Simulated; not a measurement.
AlB2 (space group P6/mmm)

```cif
data_AlB2
_chemical_formula_sum 'Al1 B2'
_space_group_name_H-M_alt 'P6/mmm'
_space_group_IT_number 191
_space_group_name_Hall '-P 6 2'
_cell_length_a 2.99796
_cell_length_b 2.99796
_cell_length_c 3.26396
_cell_angle_alpha 90.000
_cell_angle_beta 90.000
_cell_angle_gamma 120.000
loop_
_atom_site_label
_atom_site_type_symbol
_atom_site_symmetry_multiplicity
_atom_site_Wyckoff_symbol
_atom_site_fract_x
_atom_site_fract_y
_atom_site_fract_z
_atom_site_occupancy
Al1 Al 1 a 0.00000 0.00000 0.00000 1
B1 B 2 d 0.33333 0.66667 0.50000 1
```

This relaxed cell (volume V₀) is scaled evenly in all directions, its shape held. Symmetry pins the atoms to their sites.

Method: PBEsol (plane waves to 420 eV, PAW, scalar-relativistic). k mesh 18×18×14 (Γ-centred), Fermi-Dirac smearing 0.05 eV. E stands for the smeared free energy. AlB2 was relaxed with its symmetry unable to fall. The zero of ΔE is the relaxed starting cell.

Task: Estimate the ΔE (kJ/mol of atoms) for V/V₀ = 0.940, 0.970, 0.985, 1.015, 1.030.

Result: 
```csv
V/V₀,ΔE (kJ/mol of atoms)
0.940,2.0
0.970,0.5
0.985,0.1
1.015,0.1
1.030,0.4
```

(A scan under strain: stresses follow from slopes of the energy per volume, elastic moduli from its curvatures.)
